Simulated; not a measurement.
Mg₂TeS:
Space group R3m, hexagonal axes (No. 160); a = 4.2564 Å, b = 4.2564 Å, c = 21.0678 Å, α = 90.00°, β = 90.00°, γ = 120.00°

| atom | site | symmetry | x | y | z |
|---|---|---|---|---|---|
| Mg | 3a | 3m | 0.0000 | 0.0000 | 0.0095 |
| Mg | 3a | 3m | 0.0000 | 0.0000 | 0.4895 |
| Te | 3a | 3m | 0.0000 | 0.0000 | 0.8775 |
| S | 3a | 3m | 0.0000 | 0.0000 | 0.3735 |
(The calculation used a cell of 4 atoms; values per cell refer to that cell.)

Relaxed at zero pressure with PBEsol in a plane-wave PAW code.

### Question
The volume is lowered by 3 % and shape and atoms relax at that volume. What pressure results, and how do the axes share the change?

### Answer
1.4 GPa; a -1.0 %, b -1.0 %, c -1.0 %; the energy rises by 4 meV/atom.

### Question
The gap sampled on the k-mesh is 1.40 eV before. And after?

### Answer
1.44 eV.

### Question
Give the new structure.

### Answer

Space group R3m, hexagonal axes (No. 160); a = b = 4.2121 Å, c = 20.8672 Å, α = β = 90.00°, γ = 120.00°

```
atom  site  symmetry       x       y       z
----  ----  --------  ------  ------  ------
Mg      3a        3m  0.0000  0.0000  0.0097
Mg      3a        3m  0.0000  0.0000  0.4893
Te      3a        3m  0.0000  0.0000  0.8779
S       3a        3m  0.0000  0.0000  0.3732
```

The phase is kept; no other phase was compared at this pressure.

The first step of the workflow began from a Materials Project structure, measured or hypothetical; the Crystallography Open Database copy checked does not list it. Whether it is the stable phase at ambient conditions was not checked. The PBEsol relaxation kept the symmetry of its start; whether a distortion lowers the energy is not shown. Spin–orbit coupling is left out wherever it is not named.

Potentials: the later of the program's two PAW sets.
